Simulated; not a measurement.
PbI2 (space group P3m1)

```xyz
9
Lattice="4.5559 0.0000 0.0000 -2.2779 3.9455 0.0000 0.0000 0.0000 20.9942" Properties=species:S:1:pos:R:3 pbc="T T T"
Pb     0.0000     0.0000     6.9983
Pb     2.2779     1.3152    14.0050
Pb     2.2779     1.3152    20.9858
I      0.0000     2.6303    12.1136
I      0.0000     2.6303    19.0942
I      2.2779     1.3152     8.8895
I      0.0000     0.0000     1.8822
I      0.0000     0.0000    15.8963
I      0.0000     2.6303     5.1063
```

This relaxed cell (volume V₀) is scaled evenly in all directions, its shape held. The atoms relax within the cell's symmetry.

Computed with PBE-D3(BJ) (plane waves to 420 eV, PAW, scalar-relativistic). k mesh 8×8×2 (Γ-centred), Fermi-Dirac smearing 0.05 eV. The energy includes the smearing's −TS. Compression counts positive. PbI2 was relaxed with its symmetry unable to fall. Spin-orbit coupling is left out, though I and Pb are heavy. The zero of ΔE is the relaxed starting cell.

### Question
Estimate the ΔE (meV/atom) and P (GPa) for V/V₀ = 0.920, 0.940, 0.960, 1.020, 1.080.

### Answer
```json
[
 {"V/V₀": "0.920", "ΔE (meV/atom)": "14.3", "P (GPa)": "1.53"},
 {"V/V₀": "0.940", "ΔE (meV/atom)": "7.6", "P (GPa)": "1.05"},
 {"V/V₀": "0.960", "ΔE (meV/atom)": "3.2", "P (GPa)": "0.63"},
 {"V/V₀": "1.020", "ΔE (meV/atom)": "0.7", "P (GPa)": "-0.26"},
 {"V/V₀": "1.080", "ΔE (meV/atom)": "9.4", "P (GPa)": "-0.80"}
]
```

(A scan under strain: stresses follow from slopes of the energy per volume, elastic moduli from its curvatures.)
